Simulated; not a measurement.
## Ba₂SiO₄ — ¹⁷O NMR of the central transition

Cell: a Materials Project structure (computed, not necessarily an observed phase), taken as it stands.

Space group Pnma (No. 62); a = 7.5594, b = 5.8278, c = 10.2839 Å.

```csv
site,Wyckoff,site symmetry,x,y,z
Ba1,4c,.m.,0.4919,0.2500,0.8063
Ba5,4c,.m.,0.6602,0.2500,0.4149
Si,4c,.m.,0.7283,0.2500,0.0801
O13,8d,1,0.1935,0.9802,0.8491
O21,4c,.m.,0.8073,0.2500,0.9303
O25,4c,.m.,0.9873,0.7500,0.5839
```

One atom of each set is listed.

The numbers come from a DFT calculation (PBE, plane waves and PAW, scalar-relativistic, 420 eV cutoff, Γ-centred 3×4×2 k-points, Fermi–Dirac smearing 0.02 eV).

¹⁷O has I = 5/2 and Q = -25.58 mb (Pyykkö 2018); at 28.2 T its Larmor frequency is ν₀ = 162.8 MHz. Only the quadrupole interaction is simulated: positions count from each site's isotropic chemical shift, and J coupling is left out, as are shift anisotropy and dipolar coupling, which fast spinning averages.

Question: Simulate the second-order pattern (fast magic-angle spinning, Gaussian broadening 0.01 kHz) of site O25 (1 Si at 1.63 Å; also 4 Ba at 2.66–3.13 Å).

Answer: The calculation gives C_Q = -2.15 MHz and η = 0.14, so ν_Q = 0.322 MHz and the centre of gravity lies at -1.05 ppm (-0.171 kHz).

```csv
offset (kHz),height
-0.4440,0
-0.4304,1
-0.4167,6
-0.4031,6
-0.3895,6
-0.3759,6
-0.3623,7
-0.3487,7
-0.3351,7
-0.3215,7
-0.3078,8
-0.2942,8
-0.2806,32
-0.2670,59
-0.2534,85
-0.2398,65
-0.2262,53
-0.2125,48
-0.1989,46
-0.1853,45
-0.1717,45
-0.1581,45
-0.1445,47
-0.1309,49
-0.1173,53
-0.1036,60
-0.0900,77
-0.0764,100
-0.0628,74
-0.0492,47
-0.0356,3
-0.0220,0
```

At O25 V_zz points along its bond to Si (within 1°).

The largest force is 0.5 eV/Å, so the atoms aren't at the calculated equilibrium and relaxing them would move these values.

Timing: the run behind this (28 atoms in its input) took 83 s on one thread of Arm Neoverse V1. The command was `dft run input.yaml --threads 1 --pin off --max-ram 2560MiB --backend cpu --events-out ev --progress --plain --runs-dir out`. The host was shared with other jobs. The program was a development build.
